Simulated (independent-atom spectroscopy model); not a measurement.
Calculated: specular X-ray reflectivity by Parratt recursion with Névot-Croce roughness and Henke factors; no beam divergence or background; θ is the grazing angle of incidence, not 2θ. Photon energy 8047.8 eV (λ = 1.5406 Å).

Q: A film of B₄C lies on SiC (density 3.21 g/cm³, roughness 0.35 nm). What thickness, density and surface roughness give this curve?

(θ (°), log₁₀ R): (0.100, 0.00), (0.150, 0.00), (0.200, -0.01), (0.250, -0.05), (0.300, -2.36), (0.350, -1.78), (0.400, -1.80), (0.450, -2.01), (0.500, -2.36), (0.550, -2.90), (0.600, -3.83), (0.650, -3.76), (0.700, -3.29), (0.750, -3.15), (0.800, -3.20), (0.850, -3.38), (0.900, -3.74), (0.950, -4.37), (1.000, -5.06), (1.050, -4.39), (1.100, -4.07), (1.150, -3.99), (1.200, -4.07), (1.250, -4.29), (1.300, -4.71), (1.350, -5.54), (1.400, -5.57), (1.450, -4.94), (1.500, -4.71), (1.550, -4.67), (1.600, -4.78), (1.650, -5.05), (1.700, -5.57), (1.750, -6.84), (1.800, -5.96), (1.850, -5.45), (1.900, -5.28), (1.950, -5.28), (2.000, -5.43), (2.050, -5.76), (2.100, -6.44), (2.150, -7.93), (2.200, -6.34), (2.250, -5.95), (2.300, -5.83), (2.350, -5.88), (2.400, -6.07), (2.450, -6.46), (2.500, -7.35), (2.550, -7.62), (2.600, -6.74), (2.650, -6.46), (2.700, -6.39), (2.750, -6.47), (2.800, -6.70), (2.850, -7.16), (2.900, -8.06), (2.950, -7.70), (3.000, -7.17), (3.050, -6.97)

A: The curve was made with thickness 11.4 nm, density 2.16 g/cm³ and roughness 0.47 nm. In a fit the fringe spacing fixes the thickness, the fringe contrast the density (the film is lighter than the substrate, whose critical angle can dominate), and the decay at high angle the roughness. Three successive clear minima on this grid, from 2.15° to 2.9°, give λ/(2Δsin θ) ≈ 12 nm without a refraction correction.
